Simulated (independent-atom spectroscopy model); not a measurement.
Simulated survey. Each area is atoms × Dirac-Hartree-Slater cross section × dipole angular factor (unpolarised light) × TPP-2M mean free path, with flat transmission and tabulated elemental binding energies, so there are no chemical shifts. The TPP-2M gap parameter is 1.4 eV. Listed are full shells bound by more than 14 eV, with kinetic energy above 150 eV and area above 1 % of the strongest (a doublet is listed only if both partners pass the cuts on binding and kinetic energy, and then whole if its stronger partner passes 1 %); Auger lines and the 2s levels of N, O and F are left out, and shallow levels are bands in real solids. Conditions: photon energy 1253.6 eV, 60° between source and analyser; density 6.31 g/cm³.

**Question.** Every element of the compound shows at least one peak. Which elements are present, and in what ratio?

| binding energy (eV) | relative intensity |
| --- | --- |
| 75.1 | 24.0 |
| 77.3 | 12.4 |
| 122.5 | 12.8 |
| 532.0 | 32.1 |
| 932.7 | 100.0 |
| 952.3 | 49.3 |
| 1096.7 | 20.2 |

In this model the signal per atom, relative to the largest, is 1.00 for the peak at 932.7, 0.321 for the peak at 532.0.

**Answer.** CuO. Assignments: 75.1 Cu 3p3/2, 77.3 Cu 3p1/2, 122.5 Cu 3s, 532.0 O 1s, 932.7 Cu 2p3/2, 952.3 Cu 2p1/2, 1096.7 Cu 2s. Intensity over signal per atom gives Cu 100.0/1.00 ≈ 100, O 32.1/0.321 ≈ 100, in the ratio 1 : 1.
